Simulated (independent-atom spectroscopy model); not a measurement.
# X-ray reflectivity of Rh / InSb / GaAs

Model calculation of the specular X-ray reflectivity by Parratt recursion with Névot-Croce roughness and Henke factors; no beam divergence or background; θ is the grazing angle of incidence, not 2θ. Photon energy 8047.8 eV; layers from the top.

| layer | density (g/cm³) | thickness (nm) | roughness of its top (nm) |
| --- | --- | --- | --- |
| Rh | 10.63 | 5.51 | 0.86 |
| InSb | 5.58 | 7.64 | 0.72 |
| GaAs | 5.32 | substrate | 0.24 |

| θ (°) | log₁₀ R |
| --- | --- |
| 0.1 | -0.02 |
| 0.15 | -0.03 |
| 0.2 | -0.04 |
| 0.25 | -0.06 |
| 0.3 | -0.10 |
| 0.35 | -0.24 |
| 0.4 | -0.38 |
| 0.45 | -0.56 |
| 0.5 | -0.77 |
| 0.55 | -0.99 |
| 0.6 | -1.22 |
| 0.65 | -1.46 |
| 0.7 | -1.76 |
| 0.75 | -2.12 |
| 0.8 | -2.58 |
| 0.85 | -3.12 |
| 0.9 | -3.51 |
| 0.95 | -3.47 |
| 1 | -3.38 |
| 1.05 | -3.34 |
| 1.1 | -3.32 |
| 1.15 | -3.31 |
| 1.2 | -3.33 |
| 1.25 | -3.40 |
| 1.3 | -3.54 |
| 1.35 | -3.74 |
| 1.4 | -4.01 |
| 1.45 | -4.35 |
| 1.5 | -4.74 |
| 1.55 | -5.11 |
| 1.6 | -5.47 |
| 1.65 | -6.01 |
| 1.7 | -7.49 |
| 1.75 | -6.07 |
| 1.8 | -5.56 |
| 1.85 | -5.35 |
| 1.9 | -5.31 |
| 1.95 | -5.40 |
| 2 | -5.60 |
| 2.05 | -5.93 |

The reflectivity stays below one half from 0.4° on. Away from its ends the grid shows 2 minima deeper than 0.02 in log₁₀ R, and log₁₀ R is -5.9 at 2.05°.
